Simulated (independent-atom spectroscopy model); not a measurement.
# In₂Co₃S₂: photoelectron survey

Material: In₂Co₃S₂, density 7.006 g/cm³ (from a cell in the Crystallography Open Database). Simulated without chemical shifts from Dirac-Slater cross sections, dipole angular factors and TPP-2M paths; analyser transmission is flat. The TPP-2M gap parameter is set to 0, which shortens the paths if the solid is an insulator. At this photon energy non-dipole terms are ignored and TPP-2M is extrapolated. Listed are full shells bound by more than 14 eV, with kinetic energy above 150 eV and area above 1 % of the strongest (a doublet is listed only if both partners pass the cuts on binding and kinetic energy, and then whole if its stronger partner passes 1 %); Auger lines and the 2s levels of N, O and F are left out, and shallow levels are bands in real solids.

Input settings:

```yaml
task: "xps"
elements: ["In", "Co", "S"]
counts: [2, 3, 2]
density: 7.006   # g/cm^3
photon_energy: 2984.3   # eV
source_analyser_angle: 54.7   # deg
valence_electrons: 45
tpp_gap_parameter: 0.0   # eV
```

Conditions: photon energy 2984.3 eV, 54.7° between source and analyser.

```csv
binding energy (eV),assignment,relative intensity
16.9,In 4d5/2,8.9
17.7,In 4d3/2,6.3
58.9,Co 3p3/2,14.5
59.9,Co 3p1/2,7.6
73.5,In 4p,29.4
101.0,Co 3s,14.9
122.9,In 4s,10.4
162.5,S 2p3/2,5.5
163.6,S 2p1/2,2.8
230.9,S 2s,13.9
443.9,In 3d5/2,68.8
451.4,In 3d3/2,48.2
665.3,In 3p3/2,93.6
703.2,In 3p1/2,48.9
778.1,Co 2p3/2,100.0
793.2,Co 2p1/2,52.4
827.2,In 3s,39.7
925.1,Co 2s,76.1
2472.0,S 1s,65.5
```

Task: How do the shares of the listed intensity compare with the atomic fractions?

Result: In: 50.1 % of the intensity, 28.6 % of the atoms; Co: 37.5 % of the intensity, 42.9 % of the atoms; S: 12.4 % of the intensity, 28.6 % of the atoms. Subshell cross sections and mean free paths differ from peak to peak.
